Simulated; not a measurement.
Candidates compared on computed values. At an interface, nitrogen moves towards the element that binds it most strongly. Formation energy per nitrogen atom ranks the binary nitrides, and the reference for it cancels in every difference.

The reference row is β-Si3N4. Reaction per N atom: the row's nitride plus the reference's other element gives the reference nitride plus the row's element.

Computed with a plane-wave PAW program. ΔH_f: r²SCAN, 0 K, against the elements in the same set-up, no fitted corrections; the partner's electronegativity: pymatgen's element table.

Runs started from generated or typed cells of the structure named: GaN; TiN; β-Si3N4. YN started from a generated cinnabar-type cell and relaxed to rock salt. HfN is normally rock salt; the NiAs-type cell here is a hypothetical phase, so its place in the ranking need not be that of real HfN. Over 15 meV/atom above the lowest phase of their formula at hand: AlN (24 meV/atom, r²SCAN). Spin–orbit coupling is left out unless named. ΔH_f counts from the lowest computed solid of each element, oxygen or nitrogen as a molecular crystal: Al (Fm-3m), Ga (Cmce), Hf (P6_3/mmc), N (Pa-3), Si (Fd-3m), Ti (P6/mmm), Y (P6_3/mmc).

Model: energy per N = ΔH_f × atoms per N; reaction energy = reference − row (positive: the row is not reduced).

```tsv
crystal	ΔH_f (eV/atom)	atoms per N	electronegativity of the partner (Pauling)	energy per N (eV)	reaction energy (eV)
AlN (zinc blende)	−1.600	2.000	1.61	−3.200	0.97
GaN (zinc blende)	−0.638	2.000	1.81	…	…
TiN (rock salt)	−1.934	2.000	1.54	…	…
HfN (NiAs type)	−1.859	2.000	1.30	−3.718	1.49
YN (rock salt)	−1.971	2.000	1.22	…	…
β-Si3N4, reference	−1.273	1.750	1.90	−2.228	0.00
```

**Question.** Complete the blanks.

**Answer.** 
- YN: energy per N: −1.971 × 2.000 = −3.942 eV; reaction energy: (−2.228) − (−3.942) = 1.71 eV.
- TiN: energy per N: −1.934 × 2.000 = −3.868 eV; reaction energy: (−2.228) − (−3.868) = 1.64 eV.
- GaN: energy per N: −0.638 × 2.000 = −1.276 eV; reaction energy: (−2.228) − (−1.276) = −0.95 eV.

By reaction energy (most stable first): YN (1.71 ± 0.084) ≈ TiN (1.64 ± 0.084), HfN (NiAs type) (1.49 ± 0.084), AlN (0.97 ± 0.084), β-Si3N4 (0.00 ± 0.074), GaN (−0.95 ± 0.084). The ± follows from allowances picked for this note (ΔH_f 0.04 eV/atom, 0.025 eV on the figure itself), carried to first order and added in quadrature, each row's own inputs moving alone; ≈ joins neighbours closer than their two ± added in quadrature. 4 of the 5 others clearly beat the reference on this figure.

Not reduced by the reference's element: AlN, TiN, HfN (NiAs type), YN (the elements of such rows can in turn scavenge nitrogen from β-Si3N4). Reduced: GaN.

Lower nitrides of the row's element, ternary and intermetallic products and entropy are ignored and can undo a positive result. Uncorrected formation energies carry the functional's error for the molecule, which cancels in the reaction energy. Phases over 50 meV/atom above the lowest one at hand were not drawn (by r²SCAN where it compared them, else by the largest value; a layered or molecular lowest phase counts only with a dispersion term); other phases could lie lower still. Rows were sampled with a lean to familiar crystals, related or not, whatever their agreement with measurement; tables with many equal figures were not kept. Limits of the draw: ΔH_f under −0.1 eV/atom; for ΔH_f, runs without a dispersion term, no Mn, and elements whose lowest cell is their usual one. As a rule kept out of such tables: 4f compounds, open-shell compounds run without a Hubbard term, cells found unstable in the tests at hand, cells close to a higher symmetry, and runs set to a pressure or over 12 % in volume from the crystal's fullest run.
